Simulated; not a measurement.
CsVBr₃ in space group P6_3/mmc (No. 194; Cs on 2d, V on 2a, Br on 6h) under volume change, DFT-r²SCAN with PAW potentials, shape and atoms relaxed at each volume.

| V (Å³/atom) | E − E(relaxed) (meV/atom) | P (GPa) | gap on the k-mesh (eV) |
|---|---|---|---|
| 29.227 | 16.3 | 2.03 | 2.44 |
| 30.190 | 6.7 | 1.18 | 2.45 |
| 31.154 | 1.5 | 0.53 | 2.46 |
| 32.118 | 0.0 | -0.01 | 2.47 |
| 33.081 | 1.3 | -0.43 | 2.48 |
| 34.045 | 4.9 | -0.77 | 2.48 |
| 35.008 | 10.3 | -1.03 | 2.49 |

**Question.** What does a third-order Birch–Murnaghan fit give for V₀, B₀ and B′?

**Answer.** V₀ = 32.10 Å³/atom, B₀ = 15.9 GPa, B′ = 6.6.

**Question.** How does the gap respond to pressure near equilibrium?

**Answer.** dE_g/d ln V ≈ 0.3 eV, so dE_g/dP = −(dE_g/d ln V)/B₀ ≈ -17 meV/GPa (for the gap sampled on this mesh).

The workflow started from a Materials Project entry (that database holds measured and hypothetical structures alike); the Crystallography Open Database files this formula in space group No. 194, but the cells were not matched. Whether it is the stable phase at ambient conditions was not checked. The r²SCAN relaxation kept the symmetry of its start, as lowered by the spin order; its stability against distortions is not shown here. Spin order of the final state: antiferromagnetic, chosen from 5 collinear starts compared on coarse meshes (ties went to the first, and starts can fall back to one state), not a proven ground state. Other orbital occupations within this spin state were not tried. No Hubbard U is applied. Spin–orbit coupling is left out wherever it is not named.

Potentials: the later of the program's two PAW sets.
